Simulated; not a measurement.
Q: Ti₂Ga in space group P6_3/mmc (No. 194; Ti on 2d, Ti on 2a, Ga on 2c) is relaxed with the unnamed program at the PBE level (PAW). What lattice parameters of the conventional cell result?

A: a = 4.530 Å, c = 5.469 Å.

The workflow started from a Materials Project entry (that database holds measured and hypothetical structures alike); the Crystallography Open Database files this formula in space group No. 194, but the cells were not matched. Whether it is the stable phase at ambient conditions was not checked. Symmetry was held in the PBE relaxation; its stability against distortions is not shown here. No spin polarisation was allowed. Axis ratios of metals converge slowly with the k-mesh, so a and c are less sure than the volume.

Potentials: the earlier of the program's two PAW sets.
